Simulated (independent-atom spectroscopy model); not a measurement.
Calculated thin-foil intensities (RBEB ionisation, xraylib yields and rates) for an ideal detector. Only a fixed set of main lines is modelled (Kα, Kβ; from Sc Lℓ, Lη, Lα, Lβ1-4,6,15, Lγ1-3; from Gd Mα and Mβ, which are rough), and Siegbahn partners within 80 eV are merged at their weighted mean. Lines under 0.5 % are left out. Conditions: 60 keV beam, spectrum up to 20 keV.

Q: Which composition gives this spectrum?

| energy (keV) | relative intensity |
| --- | --- |
| 0.884 | 5.6 |
| 0.907 | 2.0 |
| 1.012 | 100.0 |
| 1.035 | 38.9 |
| 1.107 | 5.2 |
| 4.993 | 0.62 |
| 5.633 | 15.3 |
| 6.196 | 0.99 |
| 6.206 | 6.7 |
| 6.317 | 1.4 |
| 6.587 | 2.6 |
| 7.183 | 1.1 |
| 7.482 | 0.58 |
| 8.631 | 68.0 |
| 9.572 | 9.3 |

In this model the signal per atom, relative to the largest, is 1.00 for the peak at 1.012, 0.766 for the peak at 5.633.

A. Sm₂Zn₁₇
B. SmZn₅
C. SmZn₂
D. Sm₃Zn₁₁

A: B. Assignments: 0.884 Zn Lℓ, 0.907 Zn Lη, 1.012 Zn Lα1,2, 1.035 Zn Lβ1, 1.107 Zn Lβ3,4, 4.993 Sm Lℓ, 5.633 Sm Lα1,2, 6.196 Sm Lβ4, 6.206 Sm Lβ1, 6.317 Sm Lβ3, 6.587 Sm Lβ2,15, 7.183 Sm Lγ1, 7.482 Sm Lγ2,3, 8.631 Zn Kα1,2, 9.572 Zn Kβ1,3. Intensity over signal per atom gives Zn 100.0/1.00 ≈ 100, Sm 15.3/0.766 ≈ 20, in the ratio 5 : 1.
